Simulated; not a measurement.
PbS:
```xyz
4
Lattice="4.2158 0.0000 0.0000 0.0000 4.2158 0.0000 0.0000 0.0000 32.0000" Properties=species:S:1:pos:R:3 pbc="T T F"
Pb     2.1079     0.0000    14.5610
S      0.0000     2.1079    14.7817
Pb     0.0000     2.1079    17.4390
S      2.1079     0.0000    17.2183
```
Free-standing layer in the xy plane with vacuum along z and no interaction between images.

Relaxed with r²SCAN+D4. Independent particles, no excitons; A = (ω/c) L ε₂ for a thin sheet at normal incidence, 0.1 eV broadening. This is the weak-absorption limit, which overestimates the absorbance at strong peaks.

Problem. Tabulate the absorbance from DFT-r²SCAN+D4 with PAW potentials.

Solution. 

| E (eV) | A xx (%) |
|---|---|
| 0.2 | 0.0 |
| 0.4 | 0.0 |
| 0.6 | 0.0 |
| 0.8 | 0.0 |
| 1.0 | 0.0 |
| 1.2 | 0.0 |
| 1.4 | 0.0 |
| 1.6 | 0.0 |
| 1.8 | 0.0 |
| 2.0 | 0.1 |
| 2.2 | 2.7 |
| 2.4 | 3.7 |
| 2.6 | 6.1 |
| 2.8 | 24.3 |
| 3.0 | 21.5 |
| 3.2 | 19.4 |
| 3.4 | 26.6 |
| 3.6 | 30.4 |
| 3.8 | 31.5 |
| 4.0 | 21.5 |
| 4.2 | 15.9 |
| 4.4 | 14.5 |
| 4.6 | 14.3 |
| 4.8 | 12.2 |
| 5.0 | 10.3 |
| 5.2 | 8.6 |
| 5.4 | 7.9 |
| 5.6 | 7.0 |
| 5.8 | 6.3 |
| 6.0 | 6.2 |
| 6.2 | 5.4 |
| 6.4 | 4.5 |
| 6.6 | 4.1 |
| 6.8 | 4.7 |
| 7.0 | 5.5 |
| 7.2 | 5.7 |
| 7.4 | 12.0 |
| 7.6 | 9.8 |
| 7.8 | 8.3 |
| 8.0 | 7.7 |

Space group P4/nmm (square). The layer was cut from a bulk entry of the Materials Project (measured or hypothetical); whether that bulk phase is the ambient one, and whether the layer has been isolated, was not checked. The r²SCAN+D4 relaxation kept the symmetry of its start; its stability against distortions is not shown here. Spin–orbit coupling is left out wherever it is not named.

Potentials: the later of the program's two PAW sets.
